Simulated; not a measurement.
**Question.** Band gap from PBE minus that from PBEsol (eV), each on its own relaxed cell (plane waves, PAW; no spin–orbit coupling, no Hubbard U), over 71 phases of the class «crystals with elements from indium on»: what sign and size do you expect?

**Answer.** Mean 0.06 eV, median 0.03 eV, mean absolute 0.13 eV; eight in ten lie between -0.13 and 0.27 eV, and 55 % are above zero.

Some cases that may be named, with their rank among the 71 from the lowest: In2O3, bixbyite -0.10 eV (rank 11); CeO2, fluorite -0.09 eV (rank 13); BaTiO3, P4mm (Ba on 1a, Ti on 1b, O on 1b, O on 2c) -0.01 eV (rank 29); HfO2, fluorite 0.06 eV (rank 40); CsPbBr3, cubic perovskite 0.35 eV (rank 68); CsPbCl3, cubic perovskite 0.38 eV (rank 69).

The phases are those computed here (of each formula those with measured values and the lowest at some level), not a balanced benchmark, and neither functional is the truth. Pairs that end in unlike spin orders or unlike minima (c/a over 6 % apart, 30 % for weakly bound crystals), magnets with 4f shells, solids of gases and phases set aside for tests are left out.

2 of the phases carry moments, in the orders computed and without U. One, CeO2, has its 4f shell treated as valence; it is formally empty there. 2 are weakly bound layers, chains or molecules.

Not the usual ambient phase: HfO2, fluorite; CsPbBr3, cubic perovskite; CsPbCl3, cubic perovskite. Began spin-polarised and lost the moments: CeO2, fluorite with PBE. Unstable at this level: BaTiO3, P4mm (Ba on 1a, Ti on 1b, O on 1b, O on 2c) with PBE; HfO2, fluorite with PBE. All cells were relaxed under the symmetry of their starts (and spin orders); stability against distortions was not tested throughout. Named crystals with no word on spin ran without spin polarisation. No Hubbard U is applied. Scalar-relativistic: spin–orbit coupling is off unless named, which matters more the heavier the elements.

Potentials: the later of the program's two PAW sets.

The program is a plane-wave DFT code.
